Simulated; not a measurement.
A run. Input:

Input:
```yaml
crystal:
  lattice:
    - [-2.1540869048, 2.1540869048, 5.0700343208]
    - [2.1540869048, -2.1540869048, 5.0700343208]
    - [2.1540869048, 2.1540869048, -5.0700343208]
  atoms:
    - { symbol: La, position: [0.0, 0.0, 0.0] }
    - { symbol: Ge, position: [0.6374795892, 0.6374795892, 0.0] }
    - { symbol: Ge, position: [0.3625204108, 0.3625204108, 0.0] }
    - { symbol: Ru, position: [0.25, 0.75, 0.5] }
    - { symbol: Ru, position: [0.75, 0.25, 0.5] }
kpoints:
  mp_grid: { grid: [13, 13, 13] }
  band_path:
    path:
      - [[0.0, 0.0, 0.0], [0.0, 0.0, 0.5], [0.25, 0.25, 0.25], [0.0, 0.5, 0.0], [0.0, 0.0, 0.0], [0.5, 0.5, -0.5], [0.2951278508, 0.7048721492, -0.2951278508]]  # Γ-X-P-N-Γ-M-S
      - [[-0.2951278508, 0.2951278508, 0.2951278508], [0.0, 0.0, 0.0]]  # S_0-Γ
      - [[0.0, 0.0, 0.5], [-0.0902557017, 0.0902557017, 0.5]]  # X-R
      - [[0.5, 0.5, -0.0902557017], [0.5, 0.5, -0.5]]  # G-M
    npoints: 12
hamiltonian:
  xc: r2scan
  pseudopotentials: { kind: paw }
scf:
  n_extra_bands: 10
  convergence: { dr2_threshold: 0.0000000001 }
  occupations: { method: gaussian, width: 0.05 }
checkpoint: { write: metal.run }
output:
  forces: true
  stress: true
  eigenvalues: true
  cutoff_correction: 700 eV
  dos:
    e_range: [-15.0, 12.0]
    de: 0.05
    nscf_kmesh: { grid: [20, 20, 20] }
    projected: { site_lists: { cell: [Ge, La, Ru] } }
```

Output (shortened):

```
La: projections on atomic orbitals take those of the free atom [Kr 4d10] 4f0 5s2 5p6 5d1 6s2, of charge +0.00 (hamiltonian.pseudopotentials.projection_atoms) …
Pseudopotential: La, paw, valence charge 11
Pseudopotential: Ge, paw, valence charge 14
Pseudopotential: Ru, paw, valence charge 16
Functional definition: r2SCAN
Crystal: 5 atoms, lattice volume = 94.102 Å³
Basis set: ecut = 500 eV, 2395 PW (Γ), exchange–correlation on 180×180×180 points (64 copies of the dense FFT grid, shifted against one another)
Bands: 46, of which v1, the nominal top of the filled ones, is band 36 counted from 1 (35 counted from 0)
Symmetry: 16 space group operations
Space group: I4/mmm (ITA 139), of the structure as read, at distance tolerance 4.5e-5 Å
k-points: 196 of 2197
SCF iter   1: F=—  HF=-26655.554045 eV  |F-HF|=—  |Δ(HF+E_count)|=         —  Δρ=1.01e-2  dr2=2.14e-1  dr2_τ=3.23e-2  ethr=1.77e-3  ⟨swp⟩=5.4  Hψ=29396  notcnv=0  defer=21
preconditioner: auto → Kerker (q_TF=auto, 2.603 Å⁻¹)
SCF iter   2: F=—  HF=-26655.601718 eV  |F-HF|=—  |Δ(HF+E_count)|=   4.77e-2  Δρ=5.52e-3  dr2=7.39e-2  dr2_τ=1.64e-3  ethr=3.02e-4  ⟨swp⟩=2.8  Hψ=15019  notcnv=0  defer=983
SCF iter   3: F=—  HF=-26655.591185 eV  |F-HF|=—  |Δ(HF+E_count)|=   1.05e-2  Δρ=2.21e-3  dr2=1.04e-2  dr2_τ=2.30e-4  ethr=1.04e-4  ⟨swp⟩=3.6  Hψ=13219  notcnv=0  defer=984
SCF iter   4: F=—  HF=-26655.589509 eV  |F-HF|=—  |Δ(HF+E_count)|=   1.68e-3  Δρ=1.01e-3  dr2=2.41e-3  dr2_τ=1.78e-4  ethr=1.46e-5  ⟨swp⟩=2.6  Hψ=14588  notcnv=0  defer=975
SCF iter   5: F=—  HF=-26655.589147 eV  |F-HF|=—  |Δ(HF+E_count)|=   3.61e-4  Δρ=5.01e-4  dr2=2.72e-4  dr2_τ=1.54e-5  ethr=3.40e-6  ⟨swp⟩=2.1  Hψ=14291  notcnv=0  defer=953
SCF iter   6: F=—  HF=-26655.589159 eV  |F-HF|=—  |Δ(HF+E_count)|=   1.18e-5  Δρ=1.37e-4  dr2=4.08e-5  dr2_τ=1.09e-6  ethr=3.83e-7  ⟨swp⟩=2.0  Hψ=14481  notcnv=0  defer=951
SCF iter   7: F=—  HF=-26655.589171 eV  |F-HF|=—  |Δ(HF+E_count)|=   1.17e-5  Δρ=6.32e-5  dr2=9.17e-6  dr2_τ=2.99e-7  ethr=5.74e-8  ⟨swp⟩=2.3  Hψ=12724  notcnv=0  defer=951
SCF iter   8: F=—  HF=-26655.589171 eV  |F-HF|=—  |Δ(HF+E_count)|=   4.13e-7  Δρ=4.06e-5  dr2=3.78e-6  dr2_τ=2.12e-7  ethr=1.29e-8  ⟨swp⟩=2.0  Hψ=11438  notcnv=0  defer=951
SCF iter  12: F=-26655.589164 eV  HF=-26655.589164 eV  |F-HF|=2.91e-11  |Δ(HF+E_count)|=  2.91e-11  Δρ=1.54e-7  dr2=3.38e-11  dr2_τ=1.73e-12  ethr=1.00e-12  ⟨swp⟩=10.6  Hψ=40619  notcnv=0
SCF 1 converged in 12 iterations: F = -26655.589164 eV  dr2 = 3.38e-11
NSCF: frozen V_eff on 112 k-points
NSCF: frozen V_eff on 641 k-points
SCF converged after 12 iterations
Free energy (F): -26655.589164 eV
Harris-Foulkes:  -26655.589164 eV  (|F-HF|=2.91e-11)
Internal energy: -26655.586857 eV  (E = F + TS)
E sigma→0 (E₀):  -26655.588011 eV
Entropy (-TS):   -0.002307 eV (-0.461 meV/atom)
Estimated correction to a cutoff of 700 eV: -0.008447 eV
Fermi energy:    15.296007 eV
--- Per-component energies (eV) ---
  E_band       = -488.151330
  E_kinetic    = 1450.392529
  E_local      = -8753.164605  (includes V_loc(G=0)·N_el)
  E_nonlocal   = 1625.368489
  E_hartree    = 3572.747826
  E_xc         = -641.419437
  E_vxc        = -833.968743  (∫ρ·V_xc dr)
  E_paw        = -16467.169368  (= ΣΔE_a)
  E_vpaw       = -1176.129945  (= ΣTr[D̂ρ^β])
  E_aug_tail   = 0.000221  (compensation charges beyond the density's cutoff)
  E_vtau       = 53.855588  (kinetic-family band-sum trace: ∫τ·v_τ [+ j·A + Jᵃ·Aᵃ] dr)
  E_ewald      = -7439.617582
  E_core_change = -2.724930  (= ΣΔE_core)
  E_smearing   = -0.002307  (= −TS)
  E_closure    =  0.000000  (closes the sum)
  Σ components = -26655.589164   (vs F -26655.589164, Δ=0.00e0)
  [band-id]    e_kinetic+e_local+e_nonlocal+2·e_hartree+e_vxc+e_vpaw+e_augmentation_tail+e_vtau = -488.150813   (vs E_band -488.151330, Δ=5.17e-4)
--- Forces (eV/Å), atoms counted from 1 ---
  atom   1  La     0.00000000     0.00000000     0.00000000
  atom   2  Ge     0.00000000     0.00000000     0.00048498
  atom   3  Ge     0.00000000     0.00000000    -0.00048498
  atom   4  Ru     0.00000000     0.00000000     0.00000000
  atom   5  Ru     0.00000000     0.00000000     0.00000000
  max |Σ_I F_I| component: 1.04e-17 eV/Å
--- Stress (GPa, compression-positive) ---
       -0.003253       0.000000       0.000000
        0.000000      -0.003253       0.000000
        0.000000       0.000000      -0.001789
  P = ⅓ Tr σ = -0.0028 GPa (-0.028 kbar)
--- Band table (eV; the first three rows and the last of 196) ---
  k-point 0: bands = ["-58.9022", "-58.8746", "-28.3133", "-28.3133", "-28.1476", "-28.1476", "-28.0742", "-28.0350", "-18.3253", "-9.4117", "-9.3766", "-9.3766", "-9.3423", "-9.3423", "-9.3323", "-9.3300", "-9.3213", "-9.3161", "-9.3002", "-1.6203", …
  k-point 1: bands = ["-58.9014", "-58.8754", "-28.3147", "-28.3030", "-28.1586", "-28.1466", "-28.0729", "-28.0361", "-18.3235", "-9.4119", "-9.3773", "-9.3772", "-9.3434", "-9.3428", "-9.3315", "-9.3298", "-9.3213", "-9.3158", "-9.3004", "-1.6438", …
  k-point 2: bands = ["-58.8992", "-58.8776", "-28.3185", "-28.2743", "-28.1890", "-28.1440", "-28.0695", "-28.0389", "-18.3187", "-9.4122", "-9.3793", "-9.3788", "-9.3460", "-9.3443", "-9.3298", "-9.3295", "-9.3215", "-9.3148", "-9.3011", "-1.7015", …
  k-point 195: bands = ["-58.9018", "-58.8750", "-28.3112", "-28.3110", "-28.1502", "-28.1500", "-28.0744", "-28.0353", "-18.3200", "-9.4114", "-9.3777", "-9.3771", "-9.3423", "-9.3417", "-9.3365", "-9.3255", "-9.3209", "-9.3115", "-9.3047", "-1.7005", …
```

Cost: 281 core-seconds on shared cores, a rough figure.

The first step of the workflow began from a Materials Project structure, measured or hypothetical; the Crystallography Open Database copy checked does not list it. Its standing as an ambient phase is unchecked. The r²SCAN relaxation kept the symmetry of its start; its stability against distortions is not shown here. No spin polarisation was allowed. Spin–orbit coupling is left out wherever it is not named.

Potentials: the later of the program's two PAW sets.

The program is a plane-wave DFT code.
